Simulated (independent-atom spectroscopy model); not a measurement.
Simulated without chemical shifts from Dirac-Slater cross sections, dipole angular factors and TPP-2M paths; analyser transmission is flat. The TPP-2M gap parameter is set to 0, which shortens the paths if the solid is an insulator. At this photon energy non-dipole terms are ignored and TPP-2M is extrapolated. Listed are full shells bound by more than 14 eV, with kinetic energy above 150 eV and area above 1 % of the strongest (a doublet is listed only if both partners pass the cuts on binding and kinetic energy, and then whole if its stronger partner passes 1 %); Auger lines and the 2s levels of N, O and F are left out, and shallow levels are bands in real solids. Conditions: photon energy 9251.7 eV, 45° between source and analyser; density 6.761 g/cm³.

Q: Which composition gives this spectrum?

```
binding energy (eV)  relative intensity
               47.3                 3.4
               50.5                 2.0
               81.4                 3.5
              307.2                 3.9
              311.9                 2.8
              346.2                 1.1
              349.7                0.57
              438.4                 3.9
              496.5                20.9
              521.3                12.0
              532.0                 5.7
              628.1                18.0
             3004.0               100.0
             3146.0                57.0
             3412.0                69.4
             4038.5                36.1
```

In this model the signal per atom, relative to the largest, is 1.00 for the peak at 3004.0, 0.722 for the peak at 4038.5, 0.0284 for the peak at 532.0.

A. CaRh₂O₄
B. Ca₂Rh₄O₃
C. Ca₂Rh₂O₅
D. CaRhO₃

A: A. Assignments: 47.3 Rh 4p3/2, 50.5 Rh 4p1/2, 81.4 Rh 4s, 307.2 Rh 3d5/2, 311.9 Rh 3d3/2, 346.2 Ca 2p3/2, 349.7 Ca 2p1/2, 438.4 Ca 2s, 496.5 Rh 3p3/2, 521.3 Rh 3p1/2, 532.0 O 1s, 628.1 Rh 3s, 3004.0 Rh 2p3/2, 3146.0 Rh 2p1/2, 3412.0 Rh 2s, 4038.5 Ca 1s. Intensity over signal per atom gives Rh 100.0/1.00 ≈ 100, Ca 36.1/0.722 ≈ 50, O 5.7/0.0284 ≈ 200, in the ratio 2 : 1 : 4.
